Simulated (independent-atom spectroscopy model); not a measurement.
Calculated: refractive index n = 1 − δ + i β from Henke atomic scattering factors, independent atoms; the tables cover 30 eV to 30 keV.

The intended calculation: Cs₃TiF₆, density 4.306 g/cm³, photon energy 2293.2 eV.

Question: This was typed. What does the program do?

```yaml
formula: Cs6TiF3
density: 4.306   # g/cm3
photon_energy: 2293.2   # eV
```

Answer: It runs and returns δ = 1.316e-04, β = 2.787e-05. The atom counts were typed in reverse order, Cs₆TiF₃ for Cs₃TiF₆. The sound input gives δ = 1.379e-04 and β = 2.470e-05.
